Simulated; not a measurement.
Input:

Input:
```yaml
crystal:
  lattice:
    - [2.7448825876, 0.0, 0.0]
    - [0.0, 2.7448825876, 0.0]
    - [0.0, 0.0, 4.1383947217]
  atoms:
    - { symbol: Pt, position: [0.0, 0.0, 0.0] }
    - { symbol: W, position: [0.5, 0.5, 0.5] }
kpoints:
  mp_grid: { grid: [15, 15, 10] }
basis: { xc_grid: 2 }
hamiltonian:
  xc: pbe
  pseudopotentials: { kind: paw }
scf:
  occupations: { method: gaussian, width: 0.1 }
relax:
  f_tol: 0.01
  max_steps: 60
  cell: { stress_tol: 0.015 }
output: { eigenvalues: true }
```

Output (shortened):

```
Pseudopotential: Pt, paw, valence charge 18
Pseudopotential: W, paw, valence charge 14
Functional definition: PBE
Crystal: 2 atoms, lattice volume = 31.180 Å³
Basis set: ecut = 420 eV, 649 PW (Γ), exchange–correlation on 40×40×60 points (8 copies of the dense FFT grid, shifted against one another)
Bands: 20, of which v1, the nominal top of the filled ones, is band 16 counted from 1 (15 counted from 0)
Symmetry: 16 space group operations
Space group: P4/mmm (ITA 123), of the structure as read, at distance tolerance 3.1e-5 Å
k-points: 216 of 2250
SCF iter   1: F=—  HF=-22908.179198 eV  |F-HF|=—  |Δ(HF+E_count)|=         —  Δρ=5.93e-3  dr2=7.64e-3  ethr=1.77e-3  ⟨swp⟩=4.4  Hψ=16821  notcnv=0
preconditioner: auto → none
SCF iter   2: F=—  HF=-22908.180735 eV  |F-HF|=—  |Δ(HF+E_count)|=   1.54e-3  Δρ=3.60e-3  dr2=4.96e-3  ethr=2.39e-5  ⟨swp⟩=2.0  Hψ=7040  notcnv=0
SCF iter   3: F=—  HF=-22908.180324 eV  |F-HF|=—  |Δ(HF+E_count)|=   4.11e-4  Δρ=4.82e-4  dr2=2.91e-5  ethr=1.55e-5  ⟨swp⟩=2.0  Hψ=5093  notcnv=0
SCF iter   4: F=—  HF=-22908.180325 eV  |F-HF|=—  |Δ(HF+E_count)|=   9.62e-7  Δρ=1.50e-4  dr2=9.21e-6  ethr=9.08e-8  ⟨swp⟩=2.0  Hψ=7715  notcnv=0
SCF iter   5: F=—  HF=-22908.180324 eV  |F-HF|=—  |Δ(HF+E_count)|=   1.18e-6  Δρ=3.00e-5  dr2=1.35e-7  ethr=2.88e-8  ⟨swp⟩=2.2  Hψ=5986  notcnv=0
SCF iter   6: F=-22908.180324 eV  HF=-22908.180324 eV  |F-HF|=4.58e-10  |Δ(HF+E_count)|=   1.68e-9  Δρ=3.46e-6  dr2=1.28e-9  ethr=3.13e-10  ⟨swp⟩=5.0  Hψ=15400  notcnv=0
SCF 1 converged in 6 iterations: F = -22908.180324 eV  dr2 = 1.28e-9
relax step   1: F+E_penalty+E_count = -22908.18032374 eV  Δ(F+E_penalty+E_count) = +0.000e0 eV  max|allowed force component| = 0.0 eV/Å  Δτ_max = 0.0000 Å  P = -0.076 GPa  Ω = 31.180 Å³  (6 SCF iters, dr2 threshold 1.00e-7 eV, accepted)
Crystal: 2 atoms, lattice volume = 31.162 Å³
iter 1 solved again at ethr=1.37e-7 eV; its pass at ethr=3.10e-3 eV (dr2=4.40e-5 eV) is discarded
SCF iter   1: F=—  HF=-22908.180309 eV  |F-HF|=—  |Δ(HF+E_count)|=         —  Δρ=4.39e-4  dr2=1.49e-5  ethr=1.37e-7  ⟨swp⟩=3.1  Hψ=22920  notcnv=0
preconditioner: auto → none
SCF iter   2: F=—  HF=-22908.180310 eV  |F-HF|=—  |Δ(HF+E_count)|=   1.14e-6  Δρ=2.03e-4  dr2=2.96e-6  ethr=4.64e-8  ⟨swp⟩=1.0  Hψ=4320  notcnv=0
iter 3 did not close the SCF: its close was put off for the readings that it lacked (scf_convergence_deferred on its scf_iter line)
SCF iter   3: F=-22908.180310 eV  HF=-22908.180310 eV  |F-HF|=5.55e-8  |Δ(HF+E_count)|=   2.77e-9  Δρ=2.31e-5  dr2=9.35e-8  ethr=9.24e-9  ⟨swp⟩=1.1  Hψ=4414  notcnv=0
iter 4 did not close the SCF: its close was put off for the readings that it lacked (scf_convergence_deferred on its scf_iter line)
SCF iter   4: F=-22908.180310 eV  HF=-22908.180310 eV  |F-HF|=8.73e-11  |Δ(HF+E_count)|=   1.87e-8  Δρ=2.79e-6  dr2=1.03e-9  ethr=2.92e-10  ⟨swp⟩=2.2  Hψ=7049  notcnv=0
iter 5 did not close the SCF: its close was put off for the readings that it lacked (scf_convergence_deferred on its scf_iter line)
SCF iter   5: F=-22908.180310 eV  HF=-22908.180310 eV  |F-HF|=1.82e-11  |Δ(HF+E_count)|=  2.76e-10  Δρ=6.82e-7  dr2=4.67e-11  ethr=3.21e-12  ⟨swp⟩=2.3  Hψ=6490  notcnv=0
SCF iter   6: F=-22908.180310 eV  HF=-22908.180310 eV  |F-HF|=0.00e0  |Δ(HF+E_count)|=  2.18e-11  Δρ=9.78e-8  dr2=1.93e-12  ethr=1.00e-12  ⟨swp⟩=1.0  Hψ=9504  notcnv=0
SCF 2 converged in 6 iterations: F = -22908.180310 eV  dr2 = 1.93e-12
relax step   2: F+E_penalty+E_count = -22908.18031000 eV  Δ(F+E_penalty+E_count) = +1.373e-5 eV  max|allowed force component| = 0.0 eV/Å  Δτ_max = 0.0000 Å  P = +0.099 GPa  Ω = 31.162 Å³  energy of the carried Pulay correction = +7.741e-6 eV  (6 SCF iters, …
Crystal: 2 atoms, lattice volume = 31.173 Å³
iter 1 solved again at ethr=4.08e-8 eV; its pass at ethr=3.10e-3 eV (dr2=1.31e-5 eV) is discarded
SCF iter   1: F=—  HF=-22908.180383 eV  |F-HF|=—  |Δ(HF+E_count)|=         —  Δρ=2.38e-4  dr2=4.40e-6  ethr=4.08e-8  ⟨swp⟩=3.1  Hψ=22548  notcnv=0
preconditioner: auto → none
SCF iter   2: F=—  HF=-22908.180385 eV  |F-HF|=—  |Δ(HF+E_count)|=   2.21e-6  Δρ=1.09e-4  dr2=8.34e-7  ethr=1.38e-8  ⟨swp⟩=1.0  Hψ=4320  notcnv=0
SCF iter   3: F=—  HF=-22908.180385 eV  |F-HF|=—  |Δ(HF+E_count)|=   3.27e-7  Δρ=1.32e-5  dr2=2.96e-8  ethr=2.61e-9  ⟨swp⟩=1.1  Hψ=4475  notcnv=0
SCF iter   4: F=—  HF=-22908.180385 eV  |F-HF|=—  |Δ(HF+E_count)|=   5.81e-9  Δρ=1.57e-6  dr2=3.65e-10  ethr=9.25e-11  ⟨swp⟩=2.2  Hψ=7208  notcnv=0
SCF iter   5: F=—  HF=-22908.180385 eV  |F-HF|=—  |Δ(HF+E_count)|=  5.82e-11  Δρ=3.99e-7  dr2=1.62e-11  ethr=1.14e-12  ⟨swp⟩=2.3  Hψ=6359  notcnv=0
SCF iter   6: F=-22908.180385 eV  HF=-22908.180385 eV  |F-HF|=0.00e0  |Δ(HF+E_count)|=  7.28e-12  Δρ=5.74e-8  dr2=6.14e-13  ethr=1.00e-12  ⟨swp⟩=5.4  Hψ=17500  notcnv=0
SCF 3 converged in 6 iterations: F = -22908.180385 eV  dr2 = 6.14e-13
relax step   3: F+E_penalty+E_count = -22908.18038484 eV  Δ(F+E_penalty+E_count) = -6.111e-5 eV  max|allowed force component| = 0.0 eV/Å  Δτ_max = 0.0000 Å  P = -0.004 GPa  Ω = 31.173 Å³  energy of the carried Pulay correction = +3.182e-6 eV  (6 SCF iters, accepted)
Crystal: 2 atoms, lattice volume = 31.173 Å³
iter 1 solved again at ethr=8.58e-9 eV; its pass at ethr=3.10e-3 eV (dr2=2.75e-6 eV) is discarded
SCF iter   1: F=—  HF=-22908.180379 eV  |F-HF|=—  |Δ(HF+E_count)|=         —  Δρ=3.29e-6  dr2=4.76e-10  ethr=8.58e-9  ⟨swp⟩=4.4  Hψ=31352  notcnv=0
preconditioner: auto → none
SCF iter   2: F=—  HF=-22908.180382 eV  |F-HF|=—  |Δ(HF+E_count)|=   2.94e-6  Δρ=1.42e-6  dr2=8.20e-11  ethr=1.49e-12  ⟨swp⟩=3.0  Hψ=9014  notcnv=0
SCF iter   3: F=—  HF=-22908.180382 eV  |F-HF|=—  |Δ(HF+E_count)|=  1.09e-10  Δρ=2.89e-7  dr2=6.68e-12  ethr=1.00e-12  ⟨swp⟩=1.0  Hψ=4329  notcnv=0
iter 4 did not close the SCF: its close was put off for the readings that it lacked (scf_convergence_deferred on its scf_iter line)
SCF iter   4: F=-22908.180382 eV  HF=-22908.180382 eV  |F-HF|=7.28e-12  |Δ(HF+E_count)|=  7.28e-12  Δρ=8.35e-8  dr2=4.52e-13  ethr=1.00e-12  ⟨swp⟩=1.0  Hψ=4320  notcnv=0
iter 5 did not close the SCF: its close was put off for the readings that it lacked (scf_convergence_deferred on its scf_iter line)
SCF iter   5: F=-22908.180382 eV  HF=-22908.180382 eV  |F-HF|=1.46e-11  |Δ(HF+E_count)|=  3.64e-12  Δρ=1.25e-8  dr2=2.64e-14  ethr=1.00e-12  ⟨swp⟩=1.0  Hψ=4320  notcnv=0
iter 6 did not close the SCF: its close was put off for the readings that it lacked (scf_convergence_deferred on its scf_iter line)
SCF iter   6: F=-22908.180382 eV  HF=-22908.180382 eV  |F-HF|=7.28e-12  |Δ(HF+E_count)|=  3.64e-12  Δρ=3.15e-9  dr2=1.76e-15  ethr=1.00e-12  ⟨swp⟩=1.0  Hψ=4320  notcnv=0
iter 7 did not close the SCF: its close was put off for the readings that it lacked (scf_convergence_deferred on its scf_iter line)
SCF iter   7: F=-22908.180382 eV  HF=-22908.180382 eV  |F-HF|=3.64e-12  |Δ(HF+E_count)|=    0.00e0  Δρ=9.34e-10  dr2=1.53e-16  ethr=1.00e-12  ⟨swp⟩=1.0  Hψ=4320  notcnv=0
SCF iter   8: F=-22908.180382 eV  HF=-22908.180382 eV  |F-HF|=1.46e-11  |Δ(HF+E_count)|=  3.64e-12  Δρ=1.64e-10  dr2=3.66e-18  ethr=1.00e-12  ⟨swp⟩=2.1  Hψ=10869  notcnv=0
SCF 4 converged in 8 iterations: F = -22908.180382 eV  dr2 = 3.66e-18
relax step   4: F+E_penalty+E_count = -22908.18038204 eV  Δ(F+E_penalty+E_count) = +2.802e-6 eV  max|allowed force component| = 0.0 eV/Å  Δτ_max = 0.0000 Å  P = -0.004 GPa  Ω = 31.173 Å³  stress off target by 5.20e-3 GPa  SCF on the basis re-selected at this …
basis re-selected at this cell: Δ(F+E_penalty+E_count) = +2.802e-6 eV, ΔP = +0.000 GPa vs the last step
the relaxation is at rest under the 16 symmetry operations that the run kept from its start: a minimum is not shown …
SCF converged after 8 iterations
Stability not checked: this state was not tested for a lower state beside it, because too few of the mixer's solves of this state at the end of the SCF gave a …
Free energy (F): -22908.180382 eV
Harris-Foulkes:  -22908.180382 eV  (|F-HF|=1.46e-11)
Internal energy: -22908.171232 eV  (E = F + TS)
E sigma→0 (E₀):  -22908.175807 eV
Entropy (-TS):   -0.009150 eV (-4.575 meV/atom)
Fermi energy:    23.280877 eV
--- Per-component energies (eV) ---
  E_band       = -222.184685
  E_kinetic    = 1086.705380
  E_local      = -2158.945999  (includes V_loc(G=0)·N_el)
  E_nonlocal   = 198.385437
  E_hartree    = 803.443011
  E_xc         = -529.242659
  E_vxc        = -542.397681  (∫ρ·V_xc dr)
  E_paw        = -18015.806279  (= ΣΔE_a)
  E_vpaw       = -412.817988  (= ΣTr[D̂ρ^β])
  E_aug_tail   = 0.000145  (compensation charges beyond the density's cutoff)
  E_ewald      = -4292.710267
  E_smearing   = -0.009150  (= −TS)
  E_closure    = 0.000000  (closes the sum)
  Σ components = -22908.180382   (vs F -22908.180382, Δ=0.00e0)
  [band-id]    e_kinetic+e_local+e_nonlocal+2·e_hartree+e_vxc+e_vpaw+e_augmentation_tail = -222.184685   (vs E_band -222.184685, Δ=3.14e-8)
--- Forces (eV/Å), atoms counted from 1 ---
  atom   1  Pt     0.00000000     0.00000000     0.00000000
  atom   2  W      0.00000000     0.00000000     0.00000000
  max |Σ_I F_I| component: 0.0 eV/Å
--- Stress (GPa, compression-positive) ---
       -0.002782       0.000000       0.000000
        0.000000      -0.002782       0.000000
        0.000000       0.000000      -0.005195
  P = ⅓ Tr σ = -0.0036 GPa (-0.036 kbar)
--- Band table (eV; the first three rows and the last of 216) ---
  k-point 0: bands = ["-76.0717", "-51.1978", "-30.3272", "-30.1197", "-30.1197", "-15.5153", "-14.9633", "-14.9633", "12.8713", "15.9758", "16.5441", "19.8084", "19.8084", "20.1729", "21.6955", "22.2240", "24.1414", "26.3727", "26.3727", "27.0450"]
  k-point 1: bands = ["-76.0717", "-51.1979", "-30.3268", "-30.1197", "-30.1197", "-15.5182", "-14.9635", "-14.9635", "13.0013", "16.0202", "16.5815", "19.8599", "19.8599", "20.0985", "21.7028", "21.9942", "23.7780", "26.1704", "26.1704", "27.0279"]
  k-point 2: bands = ["-76.0717", "-51.1979", "-30.3260", "-30.1196", "-30.1196", "-15.5259", "-14.9640", "-14.9640", "13.3810", "16.1305", "16.6861", "19.8991", "20.0038", "20.0038", "21.2972", "21.7220", "23.0589", "25.6717", "25.6717", "26.9829"]
  k-point 215: bands = ["-76.0461", "-51.0837", "-30.3682", "-30.3680", "-30.2715", "-15.7218", "-15.7212", "-15.3468", "16.8981", "18.1066", "18.1710", "18.2578", "19.7525", "20.0860", "20.4626", "23.1577", "23.9414", "28.8097", "29.4707", "31.5422"]
--- Relaxed structure (3 steps of the walk, 2 accepted, 1 SCFs on fresh bases) ---
  F+E_penalty+E_count = -22908.18038204 eV   max|allowed force component| = 0.0 eV/Å   (the final SCF, on the basis selected at the relaxed cell)
  cell:  # Å, volume = 31.1726 Å³
    - [2.7430473960727877, 0.0, 0.0]
    - [0.0, 2.7430473960727877, 0.0]
    - [0.0, 0.0, 4.142920664718671]
  atoms:
    - { symbol: Pt, position: [9.818186930595453e-91, 0.0, 0.0] }
    - { symbol: W, position: [0.5, 0.5, 0.5] }
```

Cost: around 25 core-seconds (rough) on shared cores.

The start of the workflow was typed in or built on a structure type; neither database checked (COD, Materials Project) lists it. Its standing as an ambient phase is unchecked. The PBE relaxation kept the symmetry of its start; whether a distortion lowers the energy is not shown. The run is not spin-polarised. Scalar-relativistic: spin–orbit coupling is off unless named, which matters more the heavier the elements.

Potentials: the later of the program's two PAW sets.

The program is a plane-wave DFT code.
